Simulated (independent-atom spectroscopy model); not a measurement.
Simulated survey. Each area is atoms × Dirac-Hartree-Slater cross section × dipole angular factor (unpolarised light) × TPP-2M mean free path, with flat transmission and tabulated elemental binding energies, so there are no chemical shifts. The TPP-2M gap parameter is set to 0, which shortens the paths if the solid is an insulator. Listed are full shells bound by more than 14 eV, with kinetic energy above 150 eV and area above 1 % of the strongest (a doublet is listed only if both partners pass the cuts on binding and kinetic energy, and then whole if its stronger partner passes 1 %); Auger lines and the 2s levels of N, O and F are left out, and shallow levels are bands in real solids. Conditions: photon energy 1253.6 eV, 60° between source and analyser; density 5.936 g/cm³.

Q: Every element of the compound shows at least one peak. Which elements are present, and in what ratio?

```
binding energy (eV)  relative intensity
               18.0                 1.4
               23.8                11.6
               26.9                 8.0
               92.6                 8.8
              119.0                 3.2
              157.0               100.0
              159.3                 3.4
              162.3                77.9
              162.5                 8.4
              163.6                 4.3
              200.0                11.1
              202.0                 5.7
              230.9                 9.3
              270.0                10.6
              440.1                62.4
              464.0                40.2
              678.8                23.0
              805.2                 5.5
              939.0                 4.7
```

In this model the signal per atom, relative to the largest, is 0.111 for the peak at 200.0, 1.00 for the peak at 157.0, 0.0932 for the peak at 230.9.

A: BiSCl. Assignments: 18.0 Cl 3s, 23.8 Bi 5d5/2, 26.9 Bi 5d3/2, 92.6 Bi 5p3/2, 119.0 Bi 5p1/2, 157.0 Bi 4f7/2, 159.3 Bi 5s, 162.3 Bi 4f5/2, 162.5 S 2p3/2, 163.6 S 2p1/2, 200.0 Cl 2p3/2, 202.0 Cl 2p1/2, 230.9 S 2s, 270.0 Cl 2s, 440.1 Bi 4d5/2, 464.0 Bi 4d3/2, 678.8 Bi 4p3/2, 805.2 Bi 4p1/2, 939.0 Bi 4s. Intensity over signal per atom gives Cl 11.1/0.111 ≈ 100, Bi 100.0/1.00 ≈ 100, S 9.3/0.0932 ≈ 100, in the ratio 1 : 1 : 1.
